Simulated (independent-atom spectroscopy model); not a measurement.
**Microprobe k-ratios of DyMgMnS₄**

Material: DyMgMnS₄, density 3.976 g/cm³ (from a DFT-relaxed cell). Simulated microprobe data: single-scattering Monte Carlo (8000 tracks, Dirac elastic cross sections, Joy-Luo stopping), k-ratios against notional pure-element standards, absorption on the way out, no fluorescence or Coster-Kronig feeding. H to Be give no line.

Beam 15 keV at normal incidence, take-off angle 40°.

```csv
line,mass share (%),k-ratio,k / mass fraction,escaping fraction,mean depth (nm)
Dy Lα,43.9,0.358,0.82,0.97,310
Mg Kα,6.6,0.0550,0.84,0.62,450
Mn Kα,14.8,0.146,0.98,0.96,340
S Kα,34.7,0.295,0.85,0.70,430
```

Run: 0.70 s of CPU time on 1 thread of Intel(R) Xeon(R) Processor @ 2.60GHz (shared host), peak memory 0.87 GiB. The time includes the standards where they had not yet been cached.
